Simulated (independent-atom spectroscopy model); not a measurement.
**Ba₂Ti₆O₁₃: microprobe k-ratios**

Material: Ba₂Ti₆O₁₃, density 4.759 g/cm³ (from a DFT-relaxed cell). Simulated microprobe data: single-scattering Monte Carlo (8000 tracks, Dirac elastic cross sections, Joy-Luo stopping), k-ratios against notional pure-element standards, absorption on the way out, no fluorescence or Coster-Kronig feeding. H to Be give no line. Absorption of lines under 1 keV comes from tables that are poor there, so their k-ratios are uncertain by tens of per cent; lines near an edge of the matrix are ill-defined too.

Beam 10 keV at normal incidence, take-off angle 40°.

| line | mass share (%) | k-ratio | k / mass fraction | escaping fraction | mean depth (nm) |
| --- | --- | --- | --- | --- | --- |
| Ba Lα | 35.7 | 0.279 | 0.78 | 0.98 | 130 |
| Ti Kα | 37.3 | 0.369 | 0.99 | 0.98 | 140 |
| O Kα | 27.0 | 0.136 | 0.50 | 0.33 | 210 |

Run: 0.59 s of CPU time on 1 thread of Intel(R) Xeon(R) Processor @ 2.60GHz (shared host), peak memory 0.87 GiB. The time includes the standards where they had not yet been cached.
